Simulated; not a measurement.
A starting guess for HfC:

```yaml
crystal:
  lattice:
    - [0.00000, 2.51984, 2.51984]
    - [2.51984, 0.00000, 2.51984]
    - [2.51984, 2.51984, 0.00000]
  atoms:
    - { symbol: Hf, position: [0.00000, 0.00000, 0.00000] }
    - { symbol: C, position: [0.25000, 0.25000, 0.25000] }
```

Q: What pressure does plane-wave PAW r²SCAN find here?

A: -1.3 GPa.

Q: Cell and atoms are relaxed under the start's symmetry. What changes?

A: The volume shrinks by 0.8 % and the energy changes by 0 meV/atom; space group F-43m. Structure at the end of this first relaxation, on a coarse k-mesh:
```yaml
crystal:
  lattice:
    - [0.00000, 2.51330, 2.51330]
    - [2.51330, 0.00000, 2.51330]
    - [2.51330, 2.51330, 0.00000]
  atoms:
    - { symbol: Hf, position: [0.00000, 0.00000, 0.00000] }
    - { symbol: C, position: [0.25000, 0.25000, 0.25000] }
```

The start of the workflow was typed in or built on a structure type; neither database checked (COD, Materials Project) lists it. It is not the phase usual at ambient conditions (space group No. 225). The cell was relaxed with r²SCAN under the symmetry of its start; its stability against distortions is not shown here. No spin polarisation was allowed. Scalar-relativistic: spin–orbit coupling is off unless named, which matters more the heavier the elements.

Potentials: the later of the program's two PAW sets.
